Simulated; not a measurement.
```yaml
crystal:
  lattice:
    - [-1.7763943012, 2.5297836287, 5.329176467]
    - [1.7763943012, -2.5297836287, 5.329176467]
    - [1.7763943012, 2.5297836287, -5.329176467]
  atoms:
    - { symbol: Ra, position: [0.0, 0.0, 0.0] }
    - { symbol: Pt, position: [0.64667, 0.64667, 0.0] }
    - { symbol: Pt, position: [0.35333, 0.35333, 0.0] }
basis:
  ecutwfc: 600
  ecutrho_ratio: 5
kpoints:
  mp_grid: { grid: [6, 6, 6] }
hamiltonian:
  xc: pbesol
scf:
  occupations: { method: gaussian, width: 0.05 }
output:
  forces: true
  stress: true
  eigenvalues: true
```

Q: What does this input ask for?

A: It asks for a single-point calculation of RaPt2 with PBEsol (scalar-relativistic), a cutoff of 600 eV (density cutoff 5 times that), a Γ-centred 6×6×6 mesh and Gaussian smearing of 0.05 eV, without spin polarisation. Forces, stress and eigenvalues are wanted.

Q: How large is the problem?

A: 56 valence electrons, 3205 plane waves at Γ, 8 symmetry operations and 46 irreducible k-points; it took 11 SCF iterations in all.

It took about 30 core-seconds on a shared host.

The cell came from substitution into a structure type; no database entry of this phase was matched, which doesn't show that none exists.
